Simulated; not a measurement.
Clean, relaxed (101) surface of Sn, space group I4/mmm (No. 139) (top face towards +c; atoms held fixed, by place in the list: 1):

```
CELL_PARAMETERS angstrom
3.23465 0.00000 0.00000
-1.61733 3.00604 0.00000
0.00000 0.00000 22.45316
ATOMIC_POSITIONS crystal
Sn 0.28947 0.57894 0.37857
Sn 0.60681 0.21362 0.49320
Sn 0.92360 0.84720 0.60787
```

Computed with DFT PBEsol, scalar-relativistic, plane waves, PAW. Plane waves to 420 eV, a k mesh through Γ of 10×10×1 on the computed 3-atom cell and Gaussian smearing (0.10 eV); no spin polarisation. The cell repeats along c with a dipole correction in the vacuum.

F (atom) is put at the top (Sn) at (0.92, 0.85) site, one adsorbate per 9.7 Å², and relaxed. E_ads counts from the clean slab and the free adsorbate (spin-polarised where it has unpaired electrons); negative means bound. Heights count from the highest slab atom after relaxation. Bonded neighbours lie within 1.25 times the sum of covalent radii (1.35 for H) and, on that scale, within 12 % of the closest. With the adsorbate the cell is lengthened along c to keep the vacuum.

(1) How strongly does it bind, and where does its anchoring atom end?

(2) How high does its anchoring atom sit over the highest slab atom, and what is the shortest contact with the surface?

(3) The clean face has a work function of 3.90 eV. How does the adsorbate change it?

Each end is the local minimum or symmetric point that its start leads to. The slab is only 5.5 Å thick, so the energies aren't converged with thickness.

For at least one of the starts the bottom face's work function also shifts by over 0.1 eV: the slab is too thin to screen the adsorbate, so the work functions aren't converged with thickness.

Spin polarisation was left out, and a magnetic state may lie lower.

Results:

(1) -4.37 eV; at (0.64, 0.29), 1 bonded neighbour (Sn).

(2) 1.42 Å; F–Sn 2.18 Å.

(3) By +2.25 eV.

The reference crystal is a form of Sn, which isn't its usual structure.

Wall time of the runs, where recorded: PBEsol cell relaxation, 20 s on one thread; PBEsol single point, 2.4 min on 4 threads; PBEsol relaxation (4 runs, 3 to 4 atoms), 2.1 to 6.7 min each on one thread. They ran on various Arm Neoverse and Intel Xeon processors (where recorded). Launch command of the longest: `dft run input.yaml --threads 1 --pin off --max-ram 2560MiB --backend cpu --events-out ev --progress --plain --runs-dir out`. The times give a sense of scale, and aren't a controlled comparison. Some hosts were shared, and the program was a development build.
